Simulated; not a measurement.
BaO:
```yaml
crystal:
  lattice:
    - [0.00000, 2.77200, 2.77200]
    - [2.77200, 0.00000, 2.77200]
    - [2.77200, 2.77200, 0.00000]
  atoms:
    - { symbol: Ba, position: [0.00000, 0.00000, 0.00000] }
    - { symbol: O, position: [0.50000, 0.50000, 0.50000] }
```

Relaxed with r²SCAN. Special points in fractions of this cell's reciprocal vectors: Γ (0.000, 0.000, 0.000); X (0.500, 0.000, 0.500); U (0.625, 0.250, 0.625); K (0.375, 0.375, 0.750); L (0.500, 0.500, 0.500); W (0.500, 0.250, 0.750).

Problem. List the band energies nearest the valence-band maximum at these points for the unnamed program at the r²SCAN with spin–orbit coupling level (PAW).

Solution. In eV from the valence-band maximum; about four levels below and three above (degenerate sets whole), none deeper than 8.9 eV; points with the same levels are listed once.

```tsv
k	below	above
Γ	-0.47 -0.47 -0.47 -0.47	4.15 4.15 5.12 5.12 5.12 5.12
X	-0.19 -0.19 0.00 0.00	2.34 2.34 6.57 6.57
U	-0.81 -0.81 -0.18 -0.18	3.73 3.73 6.78 6.78
L	-1.53 -1.53 -1.52 -1.52	5.31 5.31 7.60 7.60
W	-0.35 -0.35 -0.16 -0.16	4.88 4.88 4.89 4.89
```

Space group Fm-3m (rock salt). Symmetry was held in the r²SCAN relaxation; phonons on a q-mesh show no instability.

Potentials: the later of the program's two PAW sets.
